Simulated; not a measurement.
FeTi$_{4}$S$_{8}$:
```cif
data_FeS8Ti4
_chemical_formula_sum 'S8 Ti4 Fe1'
_space_group_name_H-M_alt 'P-3m1'
_space_group_IT_number 164
_space_group_name_Hall '-P 3 2"'
_cell_length_a 6.64721
_cell_length_b 6.64721
_cell_length_c 5.48586
_cell_angle_alpha 90.000
_cell_angle_beta 90.000
_cell_angle_gamma 120.000
loop_
_atom_site_label
_atom_site_type_symbol
_atom_site_symmetry_multiplicity
_atom_site_Wyckoff_symbol
_atom_site_fract_x
_atom_site_fract_y
_atom_site_fract_z
_atom_site_occupancy
S1 S 6 i 0.16561 0.33122 0.27051 1
S2 S 2 d 0.66667 0.33333 0.25811 1
Ti1 Ti 1 a 0.00000 0.00000 0.00000 1
Ti2 Ti 3 e 0.00000 0.50000 0.00000 1
Fe1 Fe 1 b 0.00000 0.00000 0.50000 1
```

This is the PBE+D3(BJ)-relaxed structure.

**Question.** All from the unnamed program at the PBE+D3(BJ) level (PAW), unless another level is named. Predict the electronic character.

**Answer.** metallic (no gap).

**Question.** And the density of states at the Fermi level?

**Answer.** 0.44 states/eV per atom (mean over ±0.08 eV).

**Question.** And the formation energy from the elements (no fitted shifts)?

**Answer.** -1.30 eV/atom.

A made-up cell: these elements were put on the sites of a structure type; neither database checked (COD, Materials Project) lists it. COD files the formula under space group No. 12. Whether it is the stable phase at ambient conditions was not checked. The cell was relaxed with PBE+D3(BJ) under the symmetry of its start; its stability against distortions is not shown here. The workflow began spin-polarised and lost its moments. The references are the lowest solids computed at this level, not always the standard phases.

Potentials: the later of the program's two PAW sets.
